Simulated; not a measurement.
NaGa4 in space group I4/mmm (No. 139; Na on 2a, Ga on 4d, Ga on 4e) at seven volumes, PBE (plane waves, PAW), shape and atoms relaxed at each. One row is withheld.

```
V (Å³/atom)  P (GPa)
-----------  -------
18.852          4.76
19.474             ?
20.095          1.27
20.717          0.00
21.338         -1.06
21.960         -1.96
22.581         -2.72
```

Fit the shown pressures and predict the withheld one.

P = (3/2)B₀(x^(7/2) − x^(5/2))[1 + (3/4)(B′ − 4)(x − 1)] with x = (V₀/V)^(2/3). Least squares on the six rows gives V₀ = 20.715 Å³/atom, B₀ = 39.3 GPa, B′ = 5.27. At V = 19.474, x = 1.0420 and P = 2.86 GPa. The run itself gave 2.84 GPa.

The first step of the workflow began from a Materials Project structure, measured or hypothetical; the Crystallography Open Database files this formula in space group No. 139, but the cells were not matched. Its standing as an ambient phase is unchecked. Symmetry was held in the PBE relaxation; of distortions, only those at the zone centre were tested.

Potentials: the later of the program's two PAW sets.
